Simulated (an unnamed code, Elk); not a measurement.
**ScPd (Pm-3m): two all-electron programs compared**

```yaml
crystal:
  lattice:
    - [3.28300, 0.00000, 0.00000]
    - [0.00000, 3.28300, 0.00000]
    - [0.00000, 0.00000, 3.28300]
  atoms:
    - { symbol: Sc, position: [0.50000, 0.50000, 0.50000] }
    - { symbol: Pd, position: [0.00000, 0.00000, 0.00000] }
```

Cell and positions are as listed in the database, not relaxed. Both programs use LDA, scalar-relativistic bands, a 8×8×8 mesh for the density and a 16×16×16 mesh for the levels. Elk 11.2.3 with local patches: APW+lo, RKmax 7.5, extra and conduction local orbitals on the fine mesh. The unnamed code: LAPW with a basis error target of 1 meV/atom.

**Question.** How do the interband spectra along x compare, as means of ε₂ over windows of 3 eV (independent particles; Gaussian lines of σ = 0.15 eV in the unnamed code, Lorentzian lines of half width 0.11 eV in Elk)?

**Answer.** 

```json
{"window (eV)": "3 to 6", "Elk": "10.67", "unnamed code": "11.17", "unnamed code/Elk": "1.05"}
{"window (eV)": "6 to 9", "Elk": "3.29", "unnamed code": "3.18", "unnamed code/Elk": "0.97"}
{"window (eV)": "9 to 12", "Elk": "1.24", "unnamed code": "1.18", "unnamed code/Elk": "0.96"}
{"window (eV)": "12 to 15", "Elk": "1.14", "unnamed code": "1.13", "unnamed code/Elk": "0.99"}
{"window (eV)": "15 to 18", "Elk": "1.12", "unnamed code": "1.12", "unnamed code/Elk": "1.01"}
{"window (eV)": "18 to 21", "Elk": "1.02", "unnamed code": "1.03", "unnamed code/Elk": "1.01"}
{"window (eV)": "21 to 24", "Elk": "0.63", "unnamed code": "0.62", "unnamed code/Elk": "0.98"}
```

Lorentzian tails move some weight between windows, most of all next to a gap or a strong peak.

**Question.** And the Drude plasma energy along x?

**Answer.** Elk's sum at the mesh points (smearing 0.11 eV) gives 6.33 eV, the unnamed code's at the mesh points (smearing 0.027 eV) 6.42 eV, and a sum over the unnamed code's slopes with each state quadratic over its cell 6.86 eV. Sums at mesh points hang on mesh and smearing, so their spread is mostly sampling and not basis.

Keep in mind: these sums move with the mesh, by several per cent and more for small sheets.

Wall-clock times with 2 atoms in the input: LDA band structure in the unnamed code, 47 s on one thread of Intel Xeon 6975P-C (Granite Rapids). The times give a sense of scale. The hosts were shared, so the times are rough. The unnamed code was a development build.
